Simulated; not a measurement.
An input (plane waves, PAW) for CdCl2-type PaF₂ that has something wrong with it:

```yaml
crystal:
  lattice:
    - [1.599817404492, 0.9236550091212, 7.761419969802]
    - [-1.599817404492, 0.9236550091212, 7.761419969802]
    - [0.0, -1.847310018292, 7.761419969796]
  atoms:
    - { symbol: Pa, position: [0.0, 0.0, 0.0], spin: 2.0 }
    - { symbol: F, position: [0.2639999732, 0.2639999732, 0.2639999732] }
    - { symbol: F, position: [0.7360000268, 0.7360000268, 0.7360000268] }
basis:
  ecutwfc: 420
  ecutrho_ratio: 4
kpoints:
  mp_grid: { grid: [12, 12, 12] }
hamiltonian:
  xc: pbe
scf:
  occupations: { method: gaussian, width: 0.05 }
  max_iter: 50
output:
  forces: true
  stress: true
```

Launched as:
```sh
dft run input.yaml --threads 2 --pin off --max-ram 3072MiB --backend cpu --events-out ev --progress --plain --runs-dir out
```

**Question.** What is wrong with it?

**Answer.** A moment without spin polarisation. Against the sound input: magnetization: {"spin_polarized": true} → null; crystal.atoms[0].spin: 2.0 (the cap on iterations is only a precaution).

What the program printed:

```
Error: inconsistent input (magnetization.spin_polarized): false but per-atom `spin:`, `per_species`, `initial_magnetization`, `magnetic_field`, or `spin_locking` is set
```

The input was refused before any iteration. Run time: 0.03 s on 2 threads of Intel(R) Xeon(R) Platinum 8124M CPU @ 3.00GHz (Skylake/Cascade Lake), on a shared host, peak memory 0.039 GiB. The run before the change (PBE, 420 eV, 12×12×12 mesh) gave:

| run | P (GPa) | gap on the mesh (eV) | cell moment (μB) | largest force component (eV/Å) |
| --- | --- | --- | --- | --- |
| sound | 0.0 | metal | 0.55 | 0.003 |

This is a trial structure made by placing the elements on a prototype's sites, so it needn't be the stable form.

Of that run: Semilocal functionals without a Hubbard U often give a metal, as here, for f-electron compounds that are insulators. The run wasn't fully tested for a lower electronic state. The program warned that the potential is rough where the density is thin (voids or gaps), so long spacings are poorly fixed. The structure is built of weakly bound layers, and this functional has no dispersion term, so their spacing and all that hangs on it (volume, the soft elastic constants, low modes, dielectric constants) are poorly given.
